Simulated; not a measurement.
P2Pd in space group C2/c (No. 15; P on 8f, Pd on 4c), the unnamed program at the PBE level (PAW), all energies at zero smearing, with the estimated change up to a 700 eV cutoff added, with one set of potentials and settings (totals compare only within such a set). Cell of 6 atoms (4 P, 2 Pd): -16971.203 eV.

```
element             reference phase  E (eV/atom)
-------  --------------------------  -----------
P         Cmce, 4 atoms in the cell    -755.6743
Pd       Fm-3m, 1 atoms in the cell   -6972.8544
```

Formation energy per atom, worked out: (-16971.203 − 4×(-755.6743) − 2×(-6972.8544))/6 = -0.466 eV/atom (-45 kJ per mol of atoms), at 0 K, without zero-point energy or fitted corrections.

The workflow started from a Materials Project entry (that database holds measured and hypothetical structures alike); the Crystallography Open Database copy checked does not list it. Whether it is the stable phase at ambient conditions was not checked. The cell was relaxed with PBE under the symmetry of its start; whether a distortion lowers the energy is not shown. The run is not spin-polarised. The references are the lowest solids computed at this level, not always the standard phases.

Potentials: the later of the program's two PAW sets.
